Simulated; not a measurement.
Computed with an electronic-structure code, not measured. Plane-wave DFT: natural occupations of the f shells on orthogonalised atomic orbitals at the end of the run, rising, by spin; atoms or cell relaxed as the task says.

```
cell
1.0
     7.4838    0.0000    0.0000
     0.0000    4.4126    0.0000
     0.0000    0.0000    8.6657
Eu Cd Pd
4 4 4
Direct
  0.0330 0.2500 0.6803
  0.4670 0.7500 0.1803
  0.5330 0.2500 0.8197
  0.9670 0.7500 0.3197
  0.1404 0.2500 0.0628
  0.3597 0.7500 0.5628
  0.6404 0.2500 0.4372
  0.8596 0.7500 0.9372
  0.2651 0.2500 0.3727
  0.2349 0.7500 0.8727
  0.7651 0.2500 0.1273
  0.7349 0.7500 0.6273
```

Starting moments (μB): Eu number 1 7.41, Eu number 2 7.41, Eu number 3 7.41, Eu number 4 7.41; others 0.

| quantity | value |
| --- | --- |
| cell charge | 0 e |
| spin | collinear |
| scf start | atoms |
| lower state search | off |
| functional | PBE |
| wave cutoff | 420 eV |
| k mesh | 4, 8, 4 |
| k shift | 0, 0, 0 mesh steps |
| gaussian smearing | 0.05 eV |
| task | relax cell and atoms |

Results:

```json
{"shell atom": "1", "shell element": "Eu", "shell spin": "up", "shell occupation 1 (e)": "0.95", "shell occupation 2 (e)": "0.96", "shell occupation 3 (e)": "0.97", "shell occupation 4 (e)": "0.97", "shell occupation 5 (e)": "0.98", "shell occupation 6 (e)": "0.98", "shell occupation 7 (e)": "0.98"}
{"shell atom": "1", "shell element": "Eu", "shell spin": "down", "shell occupation 1 (e)": "0", "shell occupation 2 (e)": "0", "shell occupation 3 (e)": "0", "shell occupation 4 (e)": "0", "shell occupation 5 (e)": "0", "shell occupation 6 (e)": "0.01", "shell occupation 7 (e)": "0.01"}
{"shell atom": "2", "shell element": "Eu", "shell spin": "up", "shell occupation 1 (e)": "0.95", "shell occupation 2 (e)": "0.96", "shell occupation 3 (e)": "0.97", "shell occupation 4 (e)": "0.97", "shell occupation 5 (e)": "0.98", "shell occupation 6 (e)": "0.98", "shell occupation 7 (e)": "0.98"}
{"shell atom": "2", "shell element": "Eu", "shell spin": "down", "shell occupation 1 (e)": "0", "shell occupation 2 (e)": "0", "shell occupation 3 (e)": "0", "shell occupation 4 (e)": "0", "shell occupation 5 (e)": "0", "shell occupation 6 (e)": "0.01", "shell occupation 7 (e)": "0.01"}
{"shell atom": "3", "shell element": "Eu", "shell spin": "up", "shell occupation 1 (e)": "0.95", "shell occupation 2 (e)": "0.96", "shell occupation 3 (e)": "0.97", "shell occupation 4 (e)": "0.97", "shell occupation 5 (e)": "0.98", "shell occupation 6 (e)": "0.98", "shell occupation 7 (e)": "0.98"}
{"shell atom": "3", "shell element": "Eu", "shell spin": "down", "shell occupation 1 (e)": "0", "shell occupation 2 (e)": "0", "shell occupation 3 (e)": "0", "shell occupation 4 (e)": "0", "shell occupation 5 (e)": "0", "shell occupation 6 (e)": "0.01", "shell occupation 7 (e)": "0.01"}
{"shell atom": "4", "shell element": "Eu", "shell spin": "up", "shell occupation 1 (e)": "0.95", "shell occupation 2 (e)": "0.96", "shell occupation 3 (e)": "0.97", "shell occupation 4 (e)": "0.97", "shell occupation 5 (e)": "0.98", "shell occupation 6 (e)": "0.98", "shell occupation 7 (e)": "0.98"}
{"shell atom": "4", "shell element": "Eu", "shell spin": "down", "shell occupation 1 (e)": "0", "shell occupation 2 (e)": "0", "shell occupation 3 (e)": "0", "shell occupation 4 (e)": "0", "shell occupation 5 (e)": "0", "shell occupation 6 (e)": "0.01", "shell occupation 7 (e)": "0.01"}
```

Caveats: 4f shell without a U, which puts 4f levels too near the Fermi level; occupations loosely converged; open f or d shells may hold a state above the lowest.

Time and hardware: the PBE cell relaxation behind this (12 atoms in its input) took 4.7 min (wall time) on 8 threads of Arm Neoverse V1, with a peak memory of 3.4 GiB. Launch command: `dft run input.yaml --threads 8 --pin off --max-ram 14336MiB --backend cpu --events-out ev --progress --plain --runs-dir out`. The host was shared, so the time is rough. The program was a development build.
